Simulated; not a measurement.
**Fields on a plane of AlCu (space group C2/m)**

```
AlCu
1.0
    5.97605    -2.03048     0.00000
    5.97605     2.03048     0.00000
   -3.90277     0.00000     5.60677
Cu Al
5 5
Direct
  0.00000   0.00000   0.00000
  0.25813   0.25813   0.23902
  0.74187   0.74187   0.76098
  0.10932   0.10932   0.77239
  0.89068   0.89068   0.22761
  0.50000   0.50000   0.50000
  0.15535   0.15535   0.45983
  0.84465   0.84465   0.54017
  0.37751   0.37751   0.99422
  0.62249   0.62249   0.00578
```

The slice is a (100) plane (indices of the conventional cell) through the point (0.891, 0.891, 0.228) (fractional), spanned by u = [1 -1 0] and v = [001] in vectors of this cell: u (4.06 Å) and v (6.83 Å, at 90° to u). It covers one period; positions are fractions (u, v).

Atoms on it: Cu at (0.00, 0.00); Al at (0.50, 0.78), 0.1 Å off the plane. Other atoms lie within 1 Å of the plane.

These are PBEsol (plane waves to 420 eV, PAW, scalar-relativistic) values and carry that method's errors. k mesh 12×12×9. These are valence fields of a PAW run, semicore shells included where kept as valence: close to a nucleus they are smooth pseudo fields. AlCu is run without spin polarisation. AlCu was relaxed with its symmetry unable to fall.

```tsv
v \ u	0.00	0.11	0.21	0.32	0.42	0.53	0.63	0.74	0.84	0.95
0.94	x	x	x	5.1	3.0	<2.0	4.3	4.4	x	x
0.84	4.2	5.4	4.7	x	x	x	x	<2.0	5.7	4.6
0.75	6.6	6.9	4.4	x	x	x	x	x	6.4	6.7
0.66	4.0	5.7	6.8	3.4	x	x	<2.0	5.8	6.6	4.6
0.56	6.1	7.1	8.7	9.2	8.5	8.3	8.9	9.1	8.0	6.4
0.47	x	x	5.2	8.8	10.0	10.2	9.6	7.4	2.1	x
0.38	x	x	x	6.9	9.3	9.6	8.5	3.8	x	x
0.28	x	x	2.1	6.5	6.8	6.6	6.9	5.1	x	x
0.19	3.7	5.1	6.9	5.8	2.4	<2.0	4.2	6.8	6.2	4.1
0.09	x	x	3.7	6.2	4.1	3.3	5.3	5.9	x	x
0.00	x	x	x	6.7	7.2	7.0	7.3	3.9	x	x
```

Values: electrostatic potential energy of an electron, from the cell's mean, in eV. Points within 1 Å of a nucleus are blanked (x), as the pseudised field means little there. Values under 2 eV are set to 2. The zero, the cell's mean, hangs on the PAW cores.

```
|99887755332222111111111111222233557788|
|77775544332222221111111122222233445577|
|55554433222222221111111122222222334455|
|33332222222222111111111111222222222233|
|22222222222222111100001111222222222222|
|22222222222211110000000011112222222222|
|22222222222211110000000011112222222222|
|22222222222211110000000011112222222222|
|22222222222222110000000011222222222222|
|22222222222222111111111111222222222222|
|22222222221111111111111111111122222222|
|22222222111111111111111111111111222222|
|22222211111111111111111111111111112222|
|22221111111100000000000000001111111122|
|22221111111100000000000000001111111122|
|22221111110000000000000000000011111122|
|11111111110000000000000000000011111111|
|11111111111100000000000000001111111111|
|11111111111100000000000000001111111111|
|00001111111111000000000000111111111100|
|00001111111111111100001111111111111100|
|00111111111111111111111111111111111111|
|11111111111111111111111111111111111111|
|11111111111111111111111111111111111111|
|22222222111122222222222222221111222222|
|22222222222222222222222222222222222222|
|22222222222222222222222222222222222222|
|33333322222222222222222222222222223333|
|55554433222222222222222222222222334455|
|77775544222222222222222222222222445577|
|99887755332222222222222222222233557788|
|99997755332222111111111111222233557799|
```
Scale: ten equal steps from -1.25 (start of '0') to 1.84 (end of '9'), in the order '0123456789'. Values: log₁₀ of the valence density in e/Å³. The map has 19 points along u (two characters each, u = 0 at the left) and 32 along v (v = 0 in the bottom row). The scale is logarithmic, as a density can span decades between atoms and voids.
